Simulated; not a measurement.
A generator proposed this cell of CaLa.

```
Ca La
1.0
     3.96723    0.00000    0.00000
     0.00000    3.96723    0.00000
     0.00000    0.00000    3.96723
Ca La
1 1
Direct
  0.00000 0.00000 0.00000
  0.50000 0.50000 0.50000
```

Computed with DFT PBE, scalar-relativistic, plane waves, PAW. Cutoff 420 eV; k points 4×4×4 on the computed 2-atom cell (Γ-centred); Gaussian smearing, width 0.10 eV; no spin polarisation.

The zero of energy is the elements' standard structures at the same level; no fitted shifts are applied.

Task: Estimate its pressure, forces and energy as it stands.

Result: The pressure is 8.8 GPa (it wants to expand), the largest force is 0.00 eV/Å (symmetry fixes the atoms), and the energy is +0.35 eV/atom against the elements. The shortest distance is 3.44 Å.

Task: Is it a good guess?

Result: A rough one: relaxing gains about 0.25 eV/atom (the start's value is from the coarse mesh, so the gain is rough) in 9 ionic steps and ends at +0.10 eV/atom on the finer mesh. The symmetry stays Pm-3m (No. 221). The end has the caesium chloride type. The volume per atom grows by 26.9 %, from 31.2 to 39.6 Å³. The shortest distance goes from 3.44 Å (Ca–La) to 3.72 Å (Ca–La). Conventional cell: a = 4.295 Å. Ca has 8 La at 3.72 Å and 6 Ca at 4.29 Å; La is surrounded by 8 Ca at 3.72 Å and 6 La at 4.29 Å.

The last run used a 14×14×14 mesh for its 2-atom cell and Gaussian smearing of 0.10 eV. The cell is a metal run without spin; a magnetic state may lie lower. The relaxation can't lower the symmetry of the start, and the grade says only how near the guess is to its own end. A later test with randomly moved atoms came back to the same energy, though modes that don't fit the test's cell weren't probed.

Wall-clock times with 2 atoms in the input, where recorded: PBE single point, 0.99 s; PBE cell relaxation (2 runs), 5 to 40 s each. They ran on one thread of Arm Neoverse V1. Launch command: `dft run input.yaml --threads 1 --pin off --max-ram 2048MiB --backend cpu --events-out ev --progress --plain --runs-dir out`. The times give a sense of scale, and aren't a controlled comparison. The hosts were shared, and the program was a development build.
